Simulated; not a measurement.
W₂CO₂:
```
CELL_PARAMETERS angstrom
      3.09048     0.00000     0.00000
     -1.54524     2.67643     0.00000
      0.00000     0.00000    35.00000
ATOMIC_POSITIONS crystal
  O  0.33333 0.66667 0.43653
  W  0.66667 0.33333 0.46861
  C  0.00000 0.00000 0.50000
  W  0.33333 0.66667 0.53139
  O  0.66667 0.33333 0.56347
```
Free-standing layer in the xy plane with vacuum along z and no interaction between images.

Relaxed with r²SCAN+D4. Special points in fractions of this cell's reciprocal vectors: Γ (0.000, 0.000, 0.000); M (0.500, 0.000, 0.000); K (0.333, 0.333, 0.000).

Task: List the band energies nearest the Fermi level at these points for r²SCAN+D4 (plane waves, PAW).

Result: In eV from the Fermi level; about four levels below and three above (degenerate sets whole), none deeper than 8.9 eV; points with the same levels are listed once.

```
k                          below           above
-  -----------------------------  --------------
Γ  -3.10 -3.10 -2.76 -2.76 -0.88  0.76 0.76 1.69
M        -5.56 -4.12 -3.64 -2.95  0.55 0.69 1.76
K  -4.91 -4.91 -0.78 -0.62 -0.62  1.97 1.97 2.71
```

Space group P-3m1 (M2XT2 MXene (fcc sites)-type). The layer was typed in or built on a layer type; whether it exists free-standing was not checked. The r²SCAN+D4 relaxation kept the symmetry of its start; its stability against distortions is not shown here. No spin polarisation was allowed. No Hubbard U is applied. Spin–orbit coupling is left out wherever it is not named.

Potentials: the later of the program's two PAW sets.
